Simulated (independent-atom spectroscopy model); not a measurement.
Electron backscattering and penetration of PtI₂

Material: PtI₂, density 7.191 g/cm³ (from a DFT-relaxed cell). Simulated by single-scattering Monte Carlo in a thick homogeneous target (6000 tracks per energy, so values carry statistical noise): Dirac partial-wave elastic cross sections of free atoms and continuous slowing down by the Joy-Luo formula, without straggling or secondary electrons. Tracks are followed down to 3 % of the beam energy or 100 eV, whichever is larger.

Beam tilt 60° from the normal.

| beam (keV) | backscatter coefficient | mean exit energy / beam energy | depth holding 99 % of tracks (nm) | median deposition depth (nm) | radius holding 90 % of exits (nm) |
| --- | --- | --- | --- | --- | --- |
| 10 | 0.60 | 0.81 | 430 | 110 | 240 |
| 20 | 0.62 | 0.82 | 1200 | 310 | 700 |
| 30 | 0.61 | 0.84 | 2500 | 640 | 1300 |

Run: 1.2 s of CPU time on 1 thread of Intel(R) Xeon(R) Processor @ 2.60GHz (shared host), peak memory 0.87 GiB.
